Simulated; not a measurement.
C in space group Ibam (No. 72; C on 8j, C on 4a) at seven volumes, PBE (plane waves, PAW), shape and atoms relaxed at each. One row is withheld.

```
V (Å³/atom)  P (GPa)  gap on the k-mesh (eV)
-----------  -------  ----------------------
5.242          41.90                    2.63
5.415          25.85                    2.72
5.587              ?                       ?
5.760           0.00                    2.88
5.933         -10.33                    2.94
6.106         -19.23                    3.00
6.279         -26.88                    3.06
```

Problem. Fit the shown pressures and predict the withheld one.

Solution. P = (3/2)B₀(x^(7/2) − x^(5/2))[1 + (3/4)(B′ − 4)(x − 1)] with x = (V₀/V)^(2/3). Least squares on the six rows gives V₀ = 5.760 Å³/atom, B₀ = 370 GPa, B′ = 3.93. At V = 5.587, x = 1.0205 and P = 11.98 GPa. The run itself gave 11.98 GPa.

Problem. Do the same for the gap.

Solution. A parabola in y = ln(V/V₀) gives E_g = 2.88 + (2.3)y + (-3)y² eV; at y = -0.0305 that is about 2.8 eV. The run gave 2.81 eV.

The start of the workflow was typed in or built on a structure type; neither database checked (COD, Materials Project) lists it. It is not the phase usual at ambient conditions (space group No. 194, 227). The cell was relaxed with PBE under the symmetry of its start; whether a distortion lowers the energy is not shown. The volume moved by 20 % from the start of the relaxation.

Potentials: the earlier of the program's two PAW sets.
